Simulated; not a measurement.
## ScB4Os3: field gradients at two levels of theory

Cell: a Materials Project structure (computed, not necessarily an observed phase), atoms as given.

Space group Cmcm (No. 63); a = 2.9601, b = 11.8516, c = 9.8702 Å.

```
site  Wyckoff  site symmetry       x       y       z
  Sc       4b          2/m..  0.5000  0.0000  0.5000
  B3       4c            m2m  0.5000  0.1291  0.7500
  B5       4c            m2m  0.5000  0.8505  0.7500
  B7       8f            m..  0.5000  0.6563  0.3913
Os11       8f            m..  0.5000  0.7018  0.6083
Os12       4c            m2m  0.5000  0.5111  0.2500
```

One atom of each set is listed; the run and its k-mesh use a cell of 16 atoms with edges of 6.11, 6.11, 9.87 Å.

First run. Computed with an electronic-structure code: DFT, PBE, plane waves and PAW, scalar-relativistic, 420 eV cutoff, Γ-centred 10×10×3 k-points, Fermi–Dirac smearing 0.05 eV.

| site | V_zz (10²¹ V/m²) | η |
| --- | --- | --- |
| Sc | 2.80 | 0.31 |
| B3 | 0.35 | 0.97 |
| B5 | -1.13 | 0.01 |
| B7 | -0.91 | 0.72 |
| Os11 | -24.9 | 0.52 |
| Os12 | -15.55 | 0.86 |

Second run. The same atoms and settings, except that the functional is r2SCAN, the cutoff is 500 eV and the mesh is 11×11×4.

**Question.** What does the second run give?

**Answer.** 

```csv
site,V_zz,η,change of V_zz
Sc,2.77,0.31,-0.03
B3,0.34,0.72,-0.01
B5,-1.16,0.05,-0.03
B7,-0.93,0.73,-0.02
Os11,-26.3,0.50,-1.43
Os12,-14.93,0.96,+0.62
```

The largest change of V_zz is on Os11, from -24.9 to -26.3. In per cent, |V_zz| changes by -1 on Sc, -4 to +6 on Os (all sites that start above 2). Where |V_zz| stays above 0.1, η moves most on B3, from 0.97 to 0.72.

Spin–orbit coupling is left out, which by the program's warning shifts gradients at and beside Os by some per cent, and by up to a factor of two.
For the second run: At this cell the principal stresses reach 5 GPa in size with r2SCAN, which can matter for small gradients.

Of two timed runs behind this (inputs of 16 atoms), the shorter needed 84 s of wall time and the longer 4.2 min, on one thread of Arm Neoverse V1. Launch command: `dft run input.yaml --threads 1 --pin off --max-ram 2560MiB --backend cpu --events-out ev --progress --plain --runs-dir out`. The hosts were shared, and the program was a development build.
